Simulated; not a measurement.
**CuW$_{2}$ as a free-standing sheet: computed properties**

CuW2:
```
CELL_PARAMETERS angstrom
      4.41878     0.00000     0.00000
     -2.20939     3.82678     0.00000
      0.00000     0.00000    26.00000
ATOMIC_POSITIONS crystal
  Cu 0.00000 0.00000 0.50000
  W  0.33333 0.66667 0.50000
  W  0.66667 0.33333 0.50000
```
The layer is periodic in x and y and isolated along z.

Method: DFT-r²SCAN+D4 with PAW potentials. Lattice and atoms are relaxed at this level; other levels are named.

### Structure

* **In-plane lattice**: a = 4.419 Å
* **Distance between the outermost nuclei**: 0.00 Å

### Electronic structure

- Electronic character = metallic
- Work function = 5.23 eV
- Gap with spin–orbit coupling = none

Space group P6/mmm. The layer was typed in or built on a layer type; whether it exists free-standing was not checked. It is flat by the symmetry kept. Symmetry was held in the r²SCAN+D4 relaxation; its stability against distortions is not shown here. No spin polarisation was allowed. The pairwise dispersion correction was not fitted to metals. Scalar-relativistic: spin–orbit coupling is off unless named, which matters more the heavier the elements.

Potentials: the later of the program's two PAW sets.
